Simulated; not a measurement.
SnTe2:
```
CELL_PARAMETERS angstrom
      2.08273     1.20247     6.40352
     -2.08273     1.20247     6.40352
      0.00000    -2.40493     6.40352
ATOMIC_POSITIONS crystal
  Sn 0.00000 0.00000 0.00000
  Te 0.24276 0.24276 0.24276
  Te 0.75724 0.75724 0.75724
```

Relaxed with r²SCAN+D4. Special points in fractions of this cell's reciprocal vectors: Γ (0.000, 0.000, 0.000); T (0.500, 0.500, 0.500); H2 (0.810, 0.190, 0.500); H0 (0.500, -0.190, 0.190); L (0.500, 0.000, 0.000); S0 (0.345, -0.345, 0.000); S2 (0.655, 0.000, 0.345); F (0.500, 0.000, 0.500).

**Question.** List the band energies nearest the Fermi level at these points for r²SCAN+D4 (plane waves, PAW).

**Answer.** In eV from the Fermi level; about four levels below and three above (degenerate sets whole), none deeper than 8.9 eV; points with the same levels are listed once.

```json
[
 {"k": "Γ", "below": "-0.71 -0.71 -0.59 -0.59 -0.10", "above": "0.39 2.88 3.22 3.22"},
 {"k": "T", "below": "-1.06 -1.06 -0.20 -0.20", "above": "2.11 2.78 3.27 3.27"},
 {"k": "H2", "below": "-3.70 -3.33 -1.42 -1.15", "above": "0.93 3.29 5.35"},
 {"k": "L", "below": "-2.97 -2.41 -2.21 -1.15", "above": "0.53 2.82 5.16"},
 {"k": "S0", "below": "-4.07 -3.20 -1.66 -1.04", "above": "0.96 3.82 4.70"},
 {"k": "F", "below": "-2.25 -0.96 -0.28 -0.03", "above": "3.31 3.79 4.02"}
]
```

Space group R-3m. A made-up cell: these elements were put on the sites of a structure type; neither database checked (COD, Materials Project) lists it. Its standing as an ambient phase is unchecked. The r²SCAN+D4 relaxation kept the symmetry of its start; whether a distortion lowers the energy is not shown. Spin–orbit coupling is left out wherever it is not named.

Potentials: the later of the program's two PAW sets.
